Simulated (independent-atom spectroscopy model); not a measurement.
## Electron backscattering and penetration of LaErAl₄

Material: LaErAl₄, density 5.385 g/cm³ (from a DFT-relaxed cell). Monte Carlo simulation with 6000 electron tracks, free-atom Dirac elastic cross sections and the Joy-Luo stopping power; no straggling, secondaries or channelling.

Input settings:

```yaml
task: "sem"
elements: ["La", "Er", "Al"]
counts: [1, 1, 4]
density: 5.385   # g/cm^3
beam_energy: [3, 15, 20]   # keV
tilt: 70   # deg
```

Beam tilt 70° from the normal.

| beam (keV) | backscatter coefficient | mean exit energy / beam energy | depth holding 99 % of tracks (nm) | median deposition depth (nm) | radius holding 90 % of exits (nm) |
| --- | --- | --- | --- | --- | --- |
| 3 | 0.59 | 0.77 | 83 | 17 | 53 |
| 15 | 0.63 | 0.83 | 960 | 250 | 560 |
| 20 | 0.62 | 0.84 | 1600 | 400 | 870 |

Run: 0.64 s of CPU time on 1 thread of Intel(R) Xeon(R) Processor @ 2.60GHz (shared host), peak memory 0.87 GiB.
